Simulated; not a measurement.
YSiNO2:
```cif
data_NO2SiY
_chemical_formula_sum 'Y1 Si1 N1 O2'
_space_group_name_H-M_alt 'P4/mmm'
_space_group_IT_number 123
_space_group_name_Hall '-P 4 2'
_cell_length_a 3.57481
_cell_length_b 3.57481
_cell_length_c 3.68476
_cell_angle_alpha 90.000
_cell_angle_beta 90.000
_cell_angle_gamma 90.000
loop_
_atom_site_label
_atom_site_type_symbol
_atom_site_symmetry_multiplicity
_atom_site_Wyckoff_symbol
_atom_site_fract_x
_atom_site_fract_y
_atom_site_fract_z
_atom_site_occupancy
Y1 Y 1 b 0.00000 0.00000 0.50000 1
Si1 Si 1 c 0.50000 0.50000 0.00000 1
N1 N 1 d 0.50000 0.50000 0.50000 1
O1 O 2 f 0.00000 0.50000 0.00000 1
```

This is the PBEsol-relaxed structure.

**Question.** All from PBEsol (plane waves, PAW), unless another level is named. Give the electronic dielectric constant ε∞ (DFPT).

**Answer.** 6.04 (xx = yy), 5.29 (zz).

**Question.** And the static dielectric constant ε0 (ions relaxed, cell fixed)?

**Answer.** 109 (xx = yy), 57.7 (zz).

**Question.** Next, the Born charges (a third of the trace)?

**Answer.** Y +4.39, Si +4.07, N -3.28, O -2.59 e.

The start of the workflow was typed in or built on a structure type; neither database checked (COD, Materials Project) lists it. COD files the formula under space group No. 15, 63, so this cell is another polymorph or a model. Its standing as an ambient phase is unchecked. The PBEsol relaxation kept the symmetry of its start. At this level the phase is dynamically unstable (imaginary phonons). The run is not spin-polarised. Scalar-relativistic: spin–orbit coupling is off unless named, which matters more the heavier the elements.

Potentials: the earlier of the program's two PAW sets. The files were generated under PBE; for other functionals the program regenerates the frozen cores, and for LDA and PBEsol the local potential too.
